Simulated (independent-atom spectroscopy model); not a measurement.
## RbTbS₂: ion backscattering

Material: RbTbS₂, density 4.661 g/cm³ (from a cell in the Crystallography Open Database). Simulated ion backscattering from a thin film (Rutherford cross sections with L'Ecuyer screening, mean atomic weights, no energy loss or resonances); ideal resolution, and atoms about as light as the ion give no peak.

Input settings:

```yaml
task: "rbs"
elements: ["Rb", "Tb", "S"]
counts: [1, 1, 2]
density: 4.661   # g/cm^3
ion: "Li"
ion_energy: 2.0   # MeV
scattering_angle: 150   # deg
```

Conditions: 2 MeV ⁷Li ions, scattering angle 150°.

```
energy (keV)  assignment  relative intensity  kinematic factor  cross section (b/sr)
         871           S                11.3            0.4356                 0.784
        1471          Rb                32.5            0.7356                  4.49
        1696          Tb               100.0            0.8480                  13.8
```

Task: How do the shares of the listed intensity compare with the atomic fractions?

Result: Tb: 69.5 % of the intensity, 25.0 % of the atoms; Rb: 22.6 % of the intensity, 25.0 % of the atoms; S: 7.9 % of the intensity, 50.0 % of the atoms. The Rutherford cross section grows roughly as Z².
